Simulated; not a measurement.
Molecular dynamics on a 2×2×1 supercell (16 atoms) of Mg2TeS (ordering on wurtzite), relaxed with r2SCAN. Forces come from r2SCAN in a plane-wave code: Langevin thermostat and barostat (NPT), 1700 K, steps of 1.5 fs. Classical nuclei, no spin polarisation; a few dozen steps show the first response, not equilibrium. The structure comes from a prototype and may be hypothetical.

```yaml
crystal:
  lattice:
    - [8.5839905547, 0.0, 0.0]
    - [-4.2919952773, 7.4339538862, 0.0]
    - [0.0, 0.0, 6.981215192]
  atoms:
    - { symbol: S, position: [0.3333333333, 0.1666666667, 0.0057843922] }
    - { symbol: Te, position: [0.1666666667, 0.3333333333, 0.4951852987] }
    - { symbol: Mg, position: [0.3333333333, 0.1666666667, 0.6556041721] }
    - { symbol: Mg, position: [0.1666666667, 0.3333333333, 0.093426137] }
    - { symbol: S, position: [0.3333333333, 0.6666666667, 0.0057843922] }
    - { symbol: Te, position: [0.1666666667, 0.8333333333, 0.4951852987] }
    - { symbol: Mg, position: [0.3333333333, 0.6666666667, 0.6556041721] }
    - { symbol: Mg, position: [0.1666666667, 0.8333333333, 0.093426137] }
    - { symbol: S, position: [0.8333333333, 0.1666666667, 0.0057843922] }
    - { symbol: Te, position: [0.6666666667, 0.3333333333, 0.4951852987] }
    - { symbol: Mg, position: [0.8333333333, 0.1666666667, 0.6556041721] }
    - { symbol: Mg, position: [0.6666666667, 0.3333333333, 0.093426137] }
    - { symbol: S, position: [0.8333333333, 0.6666666667, 0.0057843922] }
    - { symbol: Te, position: [0.6666666667, 0.8333333333, 0.4951852987] }
    - { symbol: Mg, position: [0.8333333333, 0.6666666667, 0.6556041721] }
    - { symbol: Mg, position: [0.6666666667, 0.8333333333, 0.093426137] }
kpoints:
  mp_grid: { grid: [3, 3, 2] }
hamiltonian:
  xc: r2scan
scf:
  occupations: { method: fermi_dirac, width: 0.146 }
md:
  ensemble: npt_langevin
  temperature: 1700
  timestep: 1.5
  n_steps: 30
  initial_velocities: maxwell_boltzmann
  seed: 6340
```

Command: `dft run input.yaml --threads 4 --pin off --max-ram 3686MiB --backend cpu --events-out ev --progress --plain --runs-dir out`. It ended after 7.7 min on 4 threads of Arm Neoverse V1, on a shared host, load about 0.9 per core; peak host memory 2.5 GiB.

```tsv
step	t (fs)	T (K)	free energy F from step 0 (meV/atom)	kinetic energy (meV/atom)	pressure (GPa)	volume (Å³/atom)	largest force (eV/Å)
0	0	1594	0.0	206.0	0.78	27.84	0.00
1	1.5	1654	0.6	213.8	0.78	27.85	0.18
2	3	1598	2.4	206.6	0.74	27.85	0.37
3	4.5	1557	5.3	201.2	0.73	27.85	0.55
4	6	1618	9.3	209.2	0.78	27.85	0.72
5	7.5	1517	14.1	196.1	0.77	27.85	0.89
6	9	1604	19.8	207.3	0.87	27.84	1.06
7	10.5	1506	26.2	194.6	0.89	27.83	1.21
8	12	1465	32.9	189.4	0.96	27.82	1.36
9	13.5	1456	39.8	188.2	1.05	27.80	1.51
10	15	1475	46.9	190.6	1.16	27.78	1.66
11	16.5	1415	54.0	182.9	1.23	27.76	1.81
12	18	1535	61.2	198.4	1.39	27.74	1.95
13	19.5	1373	68.7	177.4	1.40	27.72	2.08
14	21	1361	76.5	176.0	1.48	27.72	2.21
15	22.5	1285	84.1	166.1	1.53	27.72	2.32
```

The temperature goes from 1594 K to 1285 K in 22.5 fs. The thermostat hasn't had time to restore it. The job's limit cut the run after 15 of 30 steps.

Positions (Å) and forces (eV/Å) at step 15:
```
cell (Å): 8.572 0.000 0.000; -4.286 7.423 0.000; 0.000 0.000 6.971
S    2.272   1.269   0.199    -0.886   0.155  -0.681
Te  -0.008   2.452   3.393     0.036  -0.214  -0.022
Mg   2.052   1.299   4.684     0.844   0.026   0.033
Mg  -0.225   2.411   0.589     0.614   0.253   0.159
S   -0.106   4.963  -0.001     0.576  -0.666   0.460
Te  -2.237   6.297   3.509     0.830  -0.251  -0.082
Mg  -0.096   4.781   4.621     0.112   1.200  -0.742
Mg  -2.075   6.202   0.641    -0.301   0.318   0.331
S    6.293   1.080   0.123     0.780   0.484  -0.993
Te   4.417   2.588   3.422    -0.909  -0.851  -0.037
Mg   6.409   1.309   4.506     0.143  -1.285   0.297
Mg   4.387   2.400   0.607    -0.544   0.856   0.335
S    4.328   5.154   0.075     0.134  -0.940  -0.371
Te   2.272   5.973   3.308    -1.157   0.689   1.890
Mg   4.319   4.899   4.604     0.136   0.622   0.532
Mg   2.232   6.177   0.783    -0.408  -0.398  -1.109
```
